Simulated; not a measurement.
A run. Input:

Input:
```yaml
crystal:
  lattice:
    - [1.380936038, 0.7972837932, 6.6823013102]
    - [-1.380936038, 0.7972837932, 6.6823013102]
    - [0.0, -1.5945675865, 6.6823013102]
  atoms:
    - { symbol: Re, position: [0.0, 0.0, 0.0] }
    - { symbol: Re, position: [0.2223534197, 0.2223534197, 0.2223534197] }
    - { symbol: Re, position: [0.7776465803, 0.7776465803, 0.7776465803] }
kpoints:
  mp_grid: { grid: [17, 17, 17] }
hamiltonian:
  xc: r2scan
  pseudopotentials: { kind: paw }
scf:
  occupations: { method: gaussian, width: 0.1 }
relax:
  f_tol: 0.002
  max_steps: 60
  cell: { stress_tol: 0.015 }
output: { eigenvalues: true }
```

Output (shortened):

```
basis.fft_grid_basis auto: the FFT boxes are laid along the combinations [[1, 0, -1], [0, 1, -1], [0, 0, 1]] of the cell's own vectors, 2.762, 2.762 and 6.870 …
Pseudopotential: Re, paw, valence charge 15
Functional definition: r2SCAN
Crystal: 3 atoms, lattice volume = 44.143 Å³
Basis set: ecut = 500 eV, 1111 PW (Γ), FFT grids on a1−a3, a2−a3, a3, exchange–correlation on 96×96×216 points (64 copies of the dense FFT grid, shifted against one another)
Bands: 27, of which v1, the nominal top of the filled ones, is band 23 counted from 1 (22 counted from 0)
Symmetry: 12 space group operations
Space group: R-3m (ITA 166), of the structure as read, at distance tolerance 3.5e-5 Å
k-points: 489 of 4913
SCF iter   1: F=—  HF=-32642.357351 eV  |F-HF|=—  |Δ(HF+E_count)|=         —  Δρ=9.91e-3  dr2=1.94e-2  dr2_τ=2.50e-1  ethr=1.77e-3  ⟨swp⟩=5.4  Hψ=51365  notcnv=0
preconditioner: auto → Kerker (q_TF=auto, 2.737 Å⁻¹)
SCF iter   2: F=—  HF=-32642.408923 eV  |F-HF|=—  |Δ(HF+E_count)|=   5.16e-2  Δρ=5.89e-3  dr2=6.19e-3  dr2_τ=7.60e-4  ethr=4.32e-5  ⟨swp⟩=2.0  Hψ=22314  notcnv=0
SCF iter   3: F=—  HF=-32642.413639 eV  |F-HF|=—  |Δ(HF+E_count)|=   4.72e-3  Δρ=7.58e-4  dr2=1.27e-4  dr2_τ=2.07e-5  ethr=1.38e-5  ⟨swp⟩=2.7  Hψ=23410  notcnv=0
SCF iter   4: F=—  HF=-32642.413765 eV  |F-HF|=—  |Δ(HF+E_count)|=   1.27e-4  Δρ=1.52e-4  dr2=7.05e-6  dr2_τ=2.85e-6  ethr=2.82e-7  ⟨swp⟩=2.0  Hψ=18330  notcnv=0
SCF iter   5: F=—  HF=-32642.413770 eV  |F-HF|=—  |Δ(HF+E_count)|=   4.82e-6  Δρ=3.05e-5  dr2=5.42e-7  dr2_τ=6.51e-8  ethr=1.57e-8  ⟨swp⟩=2.7  Hψ=23885  notcnv=0
SCF iter   6: F=—  HF=-32642.413770 eV  |F-HF|=—  |Δ(HF+E_count)|=   9.19e-8  Δρ=1.66e-5  dr2=3.73e-7  dr2_τ=6.03e-8  ethr=2.22e-10  ⟨swp⟩=5.9  Hψ=52076  notcnv=0
SCF iter   7: F=-32642.413770 eV  HF=-32642.413770 eV  |F-HF|=7.28e-10  |Δ(HF+E_count)|=   1.77e-8  Δρ=4.23e-6  dr2=8.45e-9  dr2_τ=2.52e-9  ethr=2.22e-10  ⟨swp⟩=3.0  Hψ=44389  notcnv=0
SCF 1 converged in 7 iterations: F = -32642.413770 eV  dr2 = 8.45e-9
relax step   1: F+E_penalty+E_count = -32642.41377008 eV  Δ(F+E_penalty+E_count) = +0.000e0 eV  max|allowed force component| = 4.252e-3 eV/Å  Δτ_max = 0.0000 Å  P = -0.162 GPa  Ω = 44.143 Å³  (7 SCF iters, dr2 threshold 1.00e-7 eV, accepted)
Crystal: 3 atoms, lattice volume = 44.072 Å³
Basis set: ecut = 500 eV, 1099 PW (Γ), FFT grids on a1−a3, a2−a3, a3, exchange–correlation on 96×96×216 points (64 copies of the dense FFT grid, shifted against one another)
iter 1 solved again at ethr=1.00e-7 eV; its pass at ethr=3.10e-3 eV (dr2=4.50e-5 eV) is discarded
SCF iter   1: F=—  HF=-32642.413327 eV  |F-HF|=—  |Δ(HF+E_count)|=         —  Δρ=3.90e-4  dr2=5.50e-5  dr2_τ=6.23e-4  ethr=1.00e-7  ⟨swp⟩=3.0  Hψ=69759  notcnv=0
preconditioner: auto → Kerker (q_TF=auto, 2.738 Å⁻¹)
SCF iter   2: F=—  HF=-32642.413692 eV  |F-HF|=—  |Δ(HF+E_count)|=   3.65e-4  Δρ=1.87e-4  dr2=1.00e-5  dr2_τ=1.33e-6  ethr=1.00e-7  ⟨swp⟩=2.0  Hψ=23142  notcnv=0
SCF iter   3: F=—  HF=-32642.413692 eV  |F-HF|=—  |Δ(HF+E_count)|=   4.49e-7  Δρ=6.68e-5  dr2=1.78e-6  dr2_τ=2.67e-7  ethr=2.22e-8  ⟨swp⟩=2.2  Hψ=17311  notcnv=0
SCF iter   4: F=—  HF=-32642.413692 eV  |F-HF|=—  |Δ(HF+E_count)|=   1.26e-7  Δρ=2.04e-5  dr2=3.04e-7  dr2_τ=5.70e-8  ethr=3.95e-9  ⟨swp⟩=2.2  Hψ=17506  notcnv=0
SCF iter   5: F=-32642.413692 eV  HF=-32642.413692 eV  |F-HF|=3.10e-9  |Δ(HF+E_count)|=   2.98e-8  Δρ=8.34e-6  dr2=2.05e-8  dr2_τ=2.24e-9  ethr=5.00e-10  ⟨swp⟩=4.2  Hψ=42979  notcnv=0
SCF 2 converged in 5 iterations: F = -32642.413692 eV  dr2 = 2.05e-8
relax step   2: F+E_penalty+E_count = -32642.41369187 eV  Δ(F+E_penalty+E_count) = +7.821e-5 eV  max|allowed force component| = 1.334e-3 eV/Å  Δτ_max = 0.0004 Å  P = +0.461 GPa  Ω = 44.072 Å³  energy of the carried Pulay correction = +1.642e-5 eV  (5 SCF …
Crystal: 3 atoms, lattice volume = 44.124 Å³
iter 1 solved again at ethr=3.23e-8 eV; its pass at ethr=3.10e-3 eV (dr2=1.45e-5 eV) is discarded
SCF iter   1: F=—  HF=-32642.413659 eV  |F-HF|=—  |Δ(HF+E_count)|=         —  Δρ=2.26e-4  dr2=1.77e-5  dr2_τ=2.51e-4  ethr=3.23e-8  ⟨swp⟩=3.0  Hψ=70259  notcnv=0
preconditioner: auto → Kerker (q_TF=auto, 2.737 Å⁻¹)
SCF iter   2: F=—  HF=-32642.413820 eV  |F-HF|=—  |Δ(HF+E_count)|=   1.62e-4  Δρ=1.09e-4  dr2=3.07e-6  dr2_τ=4.81e-7  ethr=3.23e-8  ⟨swp⟩=2.0  Hψ=23585  notcnv=0
SCF iter   3: F=—  HF=-32642.413820 eV  |F-HF|=—  |Δ(HF+E_count)|=   1.56e-7  Δρ=4.01e-5  dr2=6.50e-7  dr2_τ=1.08e-7  ethr=6.83e-9  ⟨swp⟩=2.2  Hψ=17310  notcnv=0
SCF iter   4: F=—  HF=-32642.413820 eV  |F-HF|=—  |Δ(HF+E_count)|=   2.49e-8  Δρ=1.23e-5  dr2=8.94e-8  dr2_τ=1.83e-8  ethr=1.44e-9  ⟨swp⟩=2.2  Hψ=17009  notcnv=0
SCF iter   5: F=—  HF=-32642.413820 eV  |F-HF|=—  |Δ(HF+E_count)|=   8.89e-9  Δρ=4.89e-6  dr2=8.09e-9  dr2_τ=8.17e-10  ethr=1.99e-10  ⟨swp⟩=2.0  Hψ=16019  notcnv=0
SCF iter   6: F=—  HF=-32642.413820 eV  |F-HF|=—  |Δ(HF+E_count)|=  3.64e-12  Δρ=9.39e-7  dr2=3.44e-10  dr2_τ=2.97e-11  ethr=1.80e-11  ⟨swp⟩=2.7  Hψ=19694  notcnv=0
SCF iter   7: F=—  HF=-32642.413820 eV  |F-HF|=—  |Δ(HF+E_count)|=  1.82e-11  Δρ=3.25e-7  dr2=3.44e-11  dr2_τ=9.68e-12  ethr=1.00e-12  ⟨swp⟩=2.2  Hψ=22665  notcnv=0
SCF iter   8: F=—  HF=-32642.413820 eV  |F-HF|=—  |Δ(HF+E_count)|=  2.18e-11  Δρ=1.03e-7  dr2=3.82e-12  dr2_τ=3.24e-13  ethr=1.00e-12  ⟨swp⟩=1.0  Hψ=13203  notcnv=0
SCF iter   9: F=-32642.413820 eV  HF=-32642.413820 eV  |F-HF|=1.09e-11  |Δ(HF+E_count)|=  7.28e-12  Δρ=2.98e-8  dr2=3.22e-13  dr2_τ=2.72e-14  ethr=1.00e-12  ⟨swp⟩=5.0  Hψ=52183  notcnv=0
the search or the solves at the SCF's close seem to have found levels that the self-consistency loop had missed (the run counts 1) …
SCF 3 converged in 9 iterations: F = -32642.413820 eV  dr2 = 3.22e-13
relax step   3: F+E_penalty+E_count = -32642.41382001 eV  Δ(F+E_penalty+E_count) = -4.993e-5 eV  max|allowed force component| = 1.543e-3 eV/Å  Δτ_max = 0.0002 Å  P = +0.001 GPa  Ω = 44.124 Å³  energy of the carried Pulay correction = +4.357e-6 eV  (9 SCF iters, accepted)
Crystal: 3 atoms, lattice volume = 44.124 Å³
iter 1 solved again at ethr=1.89e-8 eV; its pass at ethr=3.10e-3 eV (dr2=8.49e-6 eV) is discarded
SCF iter   1: F=—  HF=-32642.413815 eV  |F-HF|=—  |Δ(HF+E_count)|=         —  Δρ=1.83e-6  dr2=2.59e-10  dr2_τ=1.87e-9  ethr=1.89e-8  ⟨swp⟩=3.9  Hψ=91994  notcnv=0
preconditioner: auto → Kerker (q_TF=auto, 2.737 Å⁻¹)
SCF iter   2: F=—  HF=-32642.413815 eV  |F-HF|=—  |Δ(HF+E_count)|=   4.79e-7  Δρ=8.88e-7  dr2=5.77e-11  dr2_τ=6.00e-11  ethr=1.00e-12  ⟨swp⟩=3.0  Hψ=29844  notcnv=0
SCF iter   3: F=—  HF=-32642.413815 eV  |F-HF|=—  |Δ(HF+E_count)|=  1.46e-11  Δρ=4.31e-7  dr2=1.21e-11  dr2_τ=1.22e-11  ethr=1.00e-12  ⟨swp⟩=1.0  Hψ=13203  notcnv=0
SCF iter   4: F=-32642.413815 eV  HF=-32642.413815 eV  |F-HF|=3.64e-12  |Δ(HF+E_count)|=  1.09e-11  Δρ=3.02e-8  dr2=9.02e-13  dr2_τ=2.42e-13  ethr=1.00e-12  ⟨swp⟩=5.6  Hψ=57116  notcnv=0
SCF 4 converged in 4 iterations: F = -32642.413815 eV  dr2 = 9.02e-13
relax step   4: F+E_penalty+E_count = -32642.41381477 eV  Δ(F+E_penalty+E_count) = +5.240e-6 eV  max|allowed force component| = 1.542e-3 eV/Å  Δτ_max = 0.0000 Å  P = +0.001 GPa  Ω = 44.124 Å³  stress off target by 2.97e-3 GPa  SCF on the basis re-selected at …
basis re-selected at this cell: Δ(F+E_penalty+E_count) = +5.240e-6 eV, ΔP =  0.000 GPa vs the last step
the relaxation is at rest under the 12 symmetry operations that the run kept from its start: a minimum is not shown …
SCF converged after 4 iterations
Stability not checked: this state was not tested for a lower state beside it, because too few of the mixer's solves of this state at the end of the SCF gave a …
Free energy (F): -32642.413815 eV
Harris-Foulkes:  -32642.413815 eV  (|F-HF|=3.64e-12)
Internal energy: -32642.402416 eV  (E = F + TS)
E sigma→0 (E₀):  -32642.408116 eV
Entropy (-TS):   -0.011398 eV (-3.799 meV/atom)
Fermi energy:    23.901141 eV
--- Per-component energies (eV) ---
  E_band       = -261.255923
  E_kinetic    = 1625.716747
  E_local      = -2274.778015  (includes V_loc(G=0)·N_el)
  E_nonlocal   = 147.898763
  E_hartree    = 817.468463
  E_xc         = -1161.085396
  E_vxc        = -1022.569078  (∫ρ·V_xc dr)
  E_paw        = -26067.489346  (= ΣΔE_a)
  E_vpaw       = -425.829672  (= ΣTr[D̂ρ^β])
  E_aug_tail   = -0.000102  (compensation charges beyond the density's cutoff)
  E_vtau       = 53.368508  (kinetic-family band-sum trace: ∫τ·v_τ [+ j·A + Jᵃ·Aᵃ] dr)
  E_ewald      = -5728.720919
  E_core_change = -1.412612  (= ΣΔE_core)
  E_smearing   = -0.011398  (= −TS)
  E_closure    =  0.000000  (closes the sum)
  Σ components = -32642.413815   (vs F -32642.413815, Δ=0.00e0)
  [band-id]    e_kinetic+e_local+e_nonlocal+2·e_hartree+e_vxc+e_vpaw+e_augmentation_tail+e_vtau = -261.255921   (vs E_band -261.255923, Δ=1.99e-6)
--- Forces (eV/Å), atoms counted from 1 ---
  atom   1  Re     0.00000000     0.00000000     0.00000000
  atom   2  Re     0.00000000     0.00000000    -0.00154201
  atom   3  Re     0.00000000     0.00000000     0.00154201
  max |Σ_I F_I| component: 0.0 eV/Å
--- Stress (GPa, compression-positive) ---
        0.000455       0.000000       0.000000
        0.000000       0.000455       0.000000
        0.000000       0.000000       0.002968
  P = ⅓ Tr σ = 0.0013 GPa (0.013 kbar)
--- Band table (eV; the first three rows and the last of 489) ---
  k-point 0: bands = ["-57.9426", "-57.8337", "-57.7974", "-19.5660", "-19.5206", "-18.7253", "-18.7253", "-18.6472", "-18.6472", "-18.5287", "-18.5287", "-18.5179", "13.4557", "16.6860", "16.7435", "21.8934", "21.8934", "21.9540", "21.9731", "22.2045", …
  k-point 1: bands = ["-57.9389", "-57.8314", "-57.7950", "-19.5692", "-19.5062", "-18.7554", "-18.7345", "-18.6748", "-18.6563", "-18.5645", "-18.5340", "-18.5239", "13.6089", "16.8181", "16.9067", "21.4770", "21.6366", "21.8764", "22.0068", "22.0674", …
  k-point 2: bands = ["-57.9284", "-57.8246", "-57.7882", "-19.5682", "-19.4791", "-18.8414", "-18.7608", "-18.7495", "-18.6823", "-18.6654", "-18.5492", "-18.5414", "14.0521", "17.1914", "17.3611", "20.7685", "21.0601", "21.5297", "21.8452", "22.3255", …
  k-point 488: bands = ["-57.9264", "-57.8621", "-57.7768", "-19.8481", "-18.9038", "-18.8749", "-18.7725", "-18.7543", "-18.6207", "-18.6098", "-18.5761", "-18.5608", "14.8230", "14.9489", "17.0212", "21.3141", "21.4951", "21.8226", "22.0652", "22.2742", …
--- Relaxed structure (3 steps of the walk, 2 accepted, 1 SCFs on fresh bases) ---
  F+E_penalty+E_count = -32642.41381477 eV   max|allowed force component| = 1.542e-3 eV/Å   (the final SCF, on the basis selected at the relaxed cell)
  cell:  # Å, volume = 44.1244 Å³
    - [1.3803204826959852, 0.7969284022358066, 6.6854088086113626]
    - [-1.3803204826959852, 0.7969284022358066, 6.6854088086113626]
    - [0.0, -1.5938568045216368, 6.685408808605399]
  atoms:
    - { symbol: Re, position: [0.0, 0.0, 0.0] }
    - { symbol: Re, position: [0.22234227350059055, 0.22234227350059055, 0.22234227350059058] }
    - { symbol: Re, position: [0.7776577264994095, 0.7776577264994095, 0.7776577264994096] }
```

Cost: very roughly 4 core-minutes on shared cores.

The workflow started from a Materials Project entry (that database holds measured and hypothetical structures alike); the Crystallography Open Database copy checked does not list it. It is not the phase usual at ambient conditions (space group No. 194). Symmetry was held in the r²SCAN relaxation; its stability against distortions is not shown here. No spin polarisation was allowed. Spin–orbit coupling is left out wherever it is not named.

Potentials: the later of the program's two PAW sets.

The program is a plane-wave DFT code.
